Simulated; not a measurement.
AlGaAs$_{2}$ (P-4m2), relaxed and computed with several functionals (plane waves, PAW).

```json
[
 {"functional": "PBEsol", "a (Å)": "4.010", "c (Å)": "11.320", "V (Å³/atom)": "22.75", "gap (eV)": "1.07", "B₀ by P(V) fit (GPa)": "70.6", "electron conductivity mass (mₑ)": "0.071"},
 {"functional": "PBE", "a (Å)": "4.059", "c (Å)": "11.458", "V (Å³/atom)": "23.60", "gap (eV)": "0.90", "B₀ by P(V) fit (GPa)": "64.0", "electron conductivity mass (mₑ)": "0.060"},
 {"functional": "r²SCAN", "a (Å)": "4.012", "c (Å)": "11.332", "V (Å³/atom)": "22.80", "gap (eV)": "1.63", "B₀ by P(V) fit (GPa)": "74.1", "electron conductivity mass (mₑ)": "0.11"}
]
```

Typed or built starts, not in the databases checked: AlGaAs2, P-4m2 (Pearson symbol tP8). All cells were relaxed under the symmetry of their starts (and spin orders); stability against distortions was not tested throughout. Spin–orbit coupling is left out wherever it is not named.

Potentials: the earlier of the program's two PAW sets. The files were generated under PBE; for other functionals the program regenerates the frozen cores, and for LDA and PBEsol the local potential too.

The program is a plane-wave DFT code.
